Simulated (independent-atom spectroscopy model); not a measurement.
Simulated ion backscattering from a thin film (Rutherford cross sections with L'Ecuyer screening, mean atomic weights, no energy loss or resonances); ideal resolution, and atoms about as light as the ion give no peak. Conditions: 2 MeV ⁴He ions, scattering angle 170°.

Task: Which composition gives this spectrum?

| energy (keV) | relative intensity |
| --- | --- |
| 856 | 41.1 |
| 1344 | 54.4 |
| 1527 | 100.0 |

In this model the signal per atom, relative to the largest, is 0.103 for the peak at 856, 0.544 for the peak at 1344, 1.00 for the peak at 1527.

A. Ca₂CoF₂
B. Ca₂Co₂F₃
C. CaCoF₆
D. CaCoF₄

Result: D. Assignments: 856 F, 1344 Ca, 1527 Co. Intensity over signal per atom gives F 41.1/0.103 ≈ 400, Ca 54.4/0.544 ≈ 100, Co 100.0/1.00 ≈ 100, in the ratio 4 : 1 : 1.
